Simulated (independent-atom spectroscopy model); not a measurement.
## Angle-resolved photoemission from 1 nm LiF on SrTiO₃

Calculated: angle-resolved photoelectron peak ratio of a uniform film on a substrate, with effective attenuation lengths from TPP-2M inelastic mean free paths (nominal band gaps) corrected for elastic scattering by the single-scattering albedo, Dirac-Hartree-Slater cross sections, magic-angle geometry in the dipole approximation. Angles are from the surface normal. Film LiF (2.44 g/cm³) on SrTiO₃ (5.12 g/cm³), photon energy 5414.7 eV, peaks F 1s (film) and Ti 1s (substrate).

Attenuation lengths: 14.0 nm for the film peak in the film, 1.87 nm for the substrate peak in the film and 0.856 nm in the substrate.

The ratio is R = R∞·[1 − exp(−d/(L_f cos θ))]/exp(−d/(L_s cos θ)), with L_f and L_s the first two lengths and R∞ = 2.077 the ratio of the bulk signals, which holds the third.

```
emission angle (°)  film/substrate ratio
                 0                 0.245
                10                 0.250
                20                 0.269
                30                 0.305
                40                 0.372
                45                 0.426
                50                 0.502
                55                 0.618
```
